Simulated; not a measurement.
LaCl₃ in space group P6_3/m (No. 176; La on 2c, Cl on 6h) under volume change, HSE06 (plane waves, PAW), shape and atoms relaxed at each volume.

```
V (Å³/atom)  E − E(relaxed) (meV/atom)  P (GPa)  gap on the k-mesh (eV)
-----------  -------------------------  -------  ----------------------
24.612                            26.7     3.85                    5.78
25.424                             ___      ___                     ___
26.235                             2.6     1.08                    5.80
27.047                             0.0     0.00                    5.81
27.858                             ___      ___                     ___
28.669                             8.6    -1.57                    5.74
29.481                            17.8    -2.06                    5.68
```

Q: Some entries are withheld; supply them.

A: 
- 27.858, E − E(relaxed) (meV/atom): 2.3
- 27.858, P (GPa): -0.90
- 27.858, gap on the k-mesh (eV): 5.79
- 25.424, E − E(relaxed) (meV/atom): 11.2
- 25.424, P (GPa): 2.34
- 25.424, gap on the k-mesh (eV): 5.80

Q: What does a third-order Birch–Murnaghan fit give for V₀, B₀ and B′?

A: V₀ = 27.05 Å³/atom, B₀ = 31.3 GPa, B′ = 5.8.

The first step of the workflow began from a Materials Project structure, measured or hypothetical; the Crystallography Open Database copy checked does not list it. Whether it is the stable phase at ambient conditions was not checked. The HSE06 relaxation kept the symmetry of its start; its stability against distortions is not shown here. Scalar-relativistic: spin–orbit coupling is off unless named, which matters more the heavier the elements.

Potentials: the later of the program's two PAW sets.
